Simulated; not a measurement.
GaN in space group P4_2/mnm (No. 136; Ga on 4g, N on 4f) at seven volumes, r²SCAN in a plane-wave PAW code, shape and atoms relaxed at each. One row is withheld.

```
V (Å³/atom)  P (GPa)  gap on the k-mesh (eV)
-----------  -------  ----------------------
10.826             ?                       ?
11.183         12.79                    2.72
11.540          5.91                    2.53
11.897          0.00                    2.35
12.254         -5.06                    2.17
12.611         -9.40                    1.99
12.968        -13.10                    1.81
```

Task: Fit the shown pressures and predict the withheld one.

Result: Third-order Birch–Murnaghan: P = (3/2)B₀(x^(7/2) − x^(5/2))[1 + (3/4)(B′ − 4)(x − 1)] with x = (V₀/V)^(2/3). Least squares on the six rows gives V₀ = 11.897 Å³/atom, B₀ = 181.8 GPa, B′ = 4.15. At V = 10.826, x = 1.0649 and P = 20.87 GPa. The run itself gave 20.78 GPa.

Task: Do the same for the gap.

Result: A parabola in y = ln(V/V₀) gives E_g = 2.35 + (-6.1)y + (-2)y² eV; at y = -0.0943 that is 2.91 eV. The run gave 2.91 eV.

The start of the workflow was typed in or built on a structure type; neither database checked (COD, Materials Project) lists it. It is not the phase usual at ambient conditions (space group No. 186, 216). Symmetry was held in the r²SCAN relaxation; its stability against distortions is not shown here. Spin–orbit coupling is left out wherever it is not named.

Potentials: the earlier of the program's two PAW sets. The files were generated under PBE; for other functionals the program regenerates the frozen cores, and for LDA and PBEsol the local potential too.
